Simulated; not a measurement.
Data:

ScPdN2:
```xyz
4
Lattice="1.6145 0.9321 5.8988 -1.6145 0.9321 5.8988 0.0000 -1.8643 5.8988" Properties=species:S:1:pos:R:3 pbc="T T T"
Sc     0.0000     0.0000     8.8483
Pd     0.0000     0.0000     0.0000
N      0.0000     0.0000    15.8186
N      0.0000     0.0000     1.8779
```

This is the PBEsol-relaxed structure.

All from the unnamed program at the PBEsol level (PAW), unless another level is named. Give the electronic character.

metallic (no gap).

And the formation energy from the elements (no fitted shifts)?

-0.20 eV/atom.

Give the density of states at the Fermi level.

1.1 states/eV per atom (mean over ±0.08 eV).

Space group R-3m. The start of the workflow was typed in or built on a structure type; neither database checked (COD, Materials Project) lists it. Its standing as an ambient phase is unchecked. The PBEsol relaxation kept the symmetry of its start; its stability against distortions is not shown here. The run is not spin-polarised. With an odd number of electrons in the cell and no spin polarisation, the count alone makes it a metal. The references are the lowest solids computed at this level, not always the standard phases (solids in place of the gases). Spin–orbit coupling is left out wherever it is not named.

Potentials: the later of the program's two PAW sets.
